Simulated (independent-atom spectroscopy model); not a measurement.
**Angle-resolved photoemission from 1 nm SnO₂ on Si**

Calculated: angle-resolved photoelectron peak ratio of a uniform film on a substrate, with effective attenuation lengths from TPP-2M inelastic mean free paths (nominal band gaps) corrected for elastic scattering by the single-scattering albedo, Dirac-Hartree-Slater cross sections, magic-angle geometry in the dipole approximation. Angles are from the surface normal. Film SnO₂ (6.72 g/cm³) on Si (2.33 g/cm³), photon energy 1253.6 eV, peaks Sn 3d5/2 (film) and Si 2s (substrate).

Attenuation lengths: 1.20 nm for the film peak in the film, 1.61 nm for the substrate peak in the film and 2.33 nm in the substrate.

The ratio is R = R∞·[1 − exp(−d/(L_f cos θ))]/exp(−d/(L_s cos θ)), with L_f and L_s the first two lengths and R∞ = 4.617 the ratio of the bulk signals, which holds the third.

```
emission angle (°)  film/substrate ratio
                 0                  4.85
                10                  4.95
                20                  5.25
                30                  5.84
                40                  6.88
                45                  7.68
                50                  8.80
                55                  10.4
```
